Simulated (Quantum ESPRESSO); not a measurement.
```
CELL_PARAMETERS angstrom
      1.59244     0.91939     6.48980
     -1.59244     0.91939     6.48980
      0.00000    -1.83879     6.48980
ATOMIC_POSITIONS crystal
  W  0.00067 0.00067 0.00067
  S  0.41411 0.41411 0.41411
  S  0.25392 0.25392 0.25392
```
Geometry: a computed entry of the Materials Project; it was not checked against measured cells. It is WS2 in R3m; whether this form has been observed was not checked. Stability against distortions was not tested. Forces on the atoms reach 0.21 eV/Å at this level. The run has no spin polarisation.

A lattice sum over point charges, one formal value an element (W +4, S -2), with no Sternheimer factor, costs far less than a self-consistent run. Taken along the main axis of each site's self-consistent tensor, it gives:

```json
[
 {"site": "W (atom 1)", "V along that axis, point charges (a.u.)": "-0.135"},
 {"site": "S1 (atom 2)", "V along that axis, point charges (a.u.)": "0.032"},
 {"site": "S2 (atom 3)", "V along that axis, point charges (a.u.)": "0.032"}
]
```

Question: How do the values of a PBE PAW density (pw.x of a modified build of Quantum ESPRESSO, JTH datasets) with the all-electron reconstruction of Petrilli and co-workers compare?

Answer: 
```csv
site,"Vzz, PAW (a.u.)",PAW over point charges
W,-1.648,12
S1,-0.493,-15
S2,-0.500,-15
```
Along that axis the sign differs on S1, S2.  Cores are frozen. Against all-electron runs on small test molecules, this scheme's |Vzz| missed by −3 % on S. W had no test against all-electron runs. Spin–orbit coupling is left out, a limit on W.
